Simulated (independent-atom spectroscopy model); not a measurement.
## Angle-resolved photoemission from 0.32 nm TaN on GaN

Calculated: angle-resolved photoelectron peak ratio of a uniform film on a substrate, with effective attenuation lengths from TPP-2M inelastic mean free paths (nominal band gaps) corrected for elastic scattering by the single-scattering albedo, Dirac-Hartree-Slater cross sections, magic-angle geometry in the dipole approximation. Angles are from the surface normal. Film TaN (12.7 g/cm³) on GaN (6.15 g/cm³), photon energy 1486.7 eV, peaks Ta 4d5/2 (film) and Ga 2p3/2 (substrate).

Attenuation lengths: 1.47 nm for the film peak in the film, 0.636 nm for the substrate peak in the film and 0.707 nm in the substrate.

The ratio is R = R∞·[1 − exp(−d/(L_f cos θ))]/exp(−d/(L_s cos θ)), with L_f and L_s the first two lengths and R∞ = 0.7985 the ratio of the bulk signals, which holds the third.

```tsv
emission angle (°)	film/substrate ratio
0	0.258
10	0.264
20	0.282
30	0.317
40	0.381
45	0.431
50	0.502
55	0.607
```
